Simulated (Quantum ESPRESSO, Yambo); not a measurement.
G0W0 results for AlAs at +1 % isotropic strain

```
CELL_PARAMETERS angstrom
      4.04443     0.00000     0.00000
     -2.02221     3.50258     0.00000
      0.00000     0.00000     6.64233
ATOMIC_POSITIONS crystal
  Al 0.33333 0.66667 0.00071
  Al 0.66667 0.33333 0.50071
  As 0.33333 0.66667 0.37529
  As 0.66667 0.33333 0.87529
```

The PBEsol cell relaxed from Materials Project entry mp-8881 was given an isotropic strain of +1 % on all lattice vectors, and the atoms were relaxed again.

Starting point: PBE (stringent potentials; pw.x of Quantum ESPRESSO, ONCV potentials, scalar-relativistic). G0W0 in Yambo: 3×3×2 Γ-centred k mesh, bands 9 to 404 and a 15 Ry block in the screening, 404 bands in G with the Bruneval-Gonze terminator, plasmon pole fitted at 27.2 eV.

```json
{
 "PBE gap along the band path": "1.68 eV",
 "PBE gap between the mesh's edge points (Γ → Γ)": "1.68 eV",
 "G0W0 gap between the same points": "2.39 eV"
}
```

```json
[
 {"k point": "Γ", "band": "VB", "E PBE (eV)": "0.00", "E QP (eV)": "-0.69", "shift (eV)": "-0.69", "Z": "0.78"},
 {"k point": "Γ", "band": "CB", "E PBE (eV)": "1.68", "E QP (eV)": "1.70", "shift (eV)": "0.02", "Z": "0.79"},
 {"k point": "A", "band": "VB", "E PBE (eV)": "-0.52", "E QP (eV)": "-1.26", "shift (eV)": "-0.74", "Z": "0.78"},
 {"k point": "A", "band": "CB", "E PBE (eV)": "2.43", "E QP (eV)": "2.47", "shift (eV)": "0.04", "Z": "0.79"},
 {"k point": "H", "band": "VB", "E PBE (eV)": "-1.28", "E QP (eV)": "-2.03", "shift (eV)": "-0.75", "Z": "0.78"},
 {"k point": "H", "band": "CB", "E PBE (eV)": "2.66", "E QP (eV)": "2.64", "shift (eV)": "-0.02", "Z": "0.79"}
]
```

Energies count from the PBE valence-band maximum.

Convergence of the G0W0 settings was not tested. The k mesh is coarse.

Spin-orbit splittings are left out.

This is not the ordinary phase of the substance; no match was found in the copy of COD used, and its stability was not checked.
